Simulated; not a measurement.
Ba$_{2}$ZnN$_{2}$:
```yaml
crystal:
  lattice:
    - [-2.09977, 2.09977, 6.47857]
    - [2.09977, -2.09977, 6.47857]
    - [2.09977, 2.09977, -6.47857]
  atoms:
    - { symbol: Ba, position: [0.65611, 0.65611, 0.00000] }
    - { symbol: Ba, position: [0.34389, 0.34389, 0.00000] }
    - { symbol: Zn, position: [0.00000, 0.00000, 0.00000] }
    - { symbol: N, position: [0.85810, 0.85810, 0.00000] }
    - { symbol: N, position: [0.14190, 0.14190, 0.00000] }
```

Relaxed with PBE. Special points in fractions of this cell's reciprocal vectors: Γ (0.000, 0.000, 0.000); X (0.000, 0.000, 0.500); P (0.250, 0.250, 0.250); N (0.000, 0.500, 0.000); M (0.500, 0.500, -0.500); S (0.276, 0.724, -0.276); S0 (-0.276, 0.276, 0.276); R (-0.053, 0.053, 0.500); G (0.500, 0.500, -0.053).

List the band energies nearest the valence-band maximum at these points for the unnamed program at the PBE level (PAW).

In eV from the valence-band maximum; about four levels below and three above (degenerate sets whole), none deeper than 8.9 eV; points with the same levels are listed once.

| k | below | above |
|---|---|---|
| Γ | -0.96 -0.96 0.00 0.00 | 0.93 1.36 2.64 |
| X | -1.45 -1.05 -0.27 -0.07 | 0.54 2.23 2.66 |
| P | -1.29 -1.29 -0.13 -0.13 | 1.09 1.09 3.61 |
| N | -1.69 -1.68 -1.48 -1.00 | 1.70 2.96 4.04 |
| M | -0.63 -0.63 -0.20 -0.20 | 1.12 2.65 2.65 |
| S | -1.67 -1.63 -1.40 -1.00 | 1.45 3.26 3.98 3.99 |
| R | -1.49 -1.04 -0.27 -0.17 | 0.57 2.26 2.74 |

Space group I4/mmm. The first step of the workflow began from a Materials Project structure, measured or hypothetical; the Crystallography Open Database files this formula in space group No. 139, but the cells were not matched. Its standing as an ambient phase is unchecked. The cell was relaxed with PBE under the symmetry of its start; whether a distortion lowers the energy is not shown. Scalar-relativistic: spin–orbit coupling is off unless named, which matters more the heavier the elements.

Potentials: the later of the program's two PAW sets.
